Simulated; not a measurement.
NbCuN2:
```
NbCuN2
1.0
    1.56068     0.90106     5.76670
   -1.56068     0.90106     5.76670
    0.00000    -1.80212     5.76670
Nb Cu N
1 1 2
Direct
  0.50000   0.50000   0.50000
  0.00000   0.00000   0.00000
  0.10530   0.10530   0.10530
  0.89470   0.89470   0.89470
```

Cartesian axes are those of the cell as given.

Problem. Give the high-frequency dielectric tensor and the Born effective charge tensors of the independent atoms from DFPT, DFT-PBEsol with PAW potentials.

Solution. 
ε∞:
```
22.0  0.00  0.00
0.00  22.0  0.00
0.00  0.00  17.3
```
Z* of atom 1 (Nb), rows: field, columns: displacement, in e:
```
9.55  0.00  0.00
0.00  9.55  0.00
0.00  0.00  5.17
```
Z* of atom 2 (Cu), rows: field, columns: displacement, in e:
```
 0.55   0.00   0.00
 0.00   0.55   0.00
 0.00   0.00  -0.38
```
Z* of atom 3 (N), rows: field, columns: displacement, in e:
```
-5.05   0.00   0.00
 0.00  -5.05   0.00
 0.00   0.00  -2.39
```

Space group R-3m. The start of the workflow was typed in or built on a structure type; neither database checked (COD, Materials Project) lists it. Its standing as an ambient phase is unchecked. Symmetry was held in the PBEsol relaxation; whether a distortion lowers the energy is not shown. The workflow began spin-polarised and lost its moments. Scalar-relativistic: spin–orbit coupling is off unless named, which matters more the heavier the elements.

Potentials: the earlier of the program's two PAW sets. The files were generated under PBE; for other functionals the program regenerates the frozen cores, and for LDA and PBEsol the local potential too.
